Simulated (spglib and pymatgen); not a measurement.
Space group P-62m (No. 189); a = b = 6.6931 Å, c = 3.4979 Å, α = β = 90.00°, γ = 120.00°

```tsv
atom	site	symmetry	x	y	z
Ge	2c	-6..	0.3333	0.6667	0.0000
Ge	1b	-62m	0.0000	0.0000	0.5000
Pd	3g	m2m	0.3936	0.3936	0.5000
Pd	3f	m2m	0.0000	0.2666	0.0000
```

### Question
List all atoms of the conventional cell.

### Answer
9 atoms, in fractional coordinates:

```csv
atom,x,y,z
Ge,0.3333,0.6667,0.0000
Ge,0.6667,0.3333,0.0000
Ge,0.0000,0.0000,0.5000
Pd,0.0000,0.6064,0.5000
Pd,0.3936,0.3936,0.5000
Pd,0.6064,0.0000,0.5000
Pd,0.0000,0.2666,0.0000
Pd,0.2666,0.0000,0.0000
Pd,0.7334,0.7334,0.0000
```

The structure is the DFT-relaxed one (GGA, GGA+U or r2SCAN) of Materials Project entry mp-423. Worked out with spglib and pymatgen to 0.01 Å.
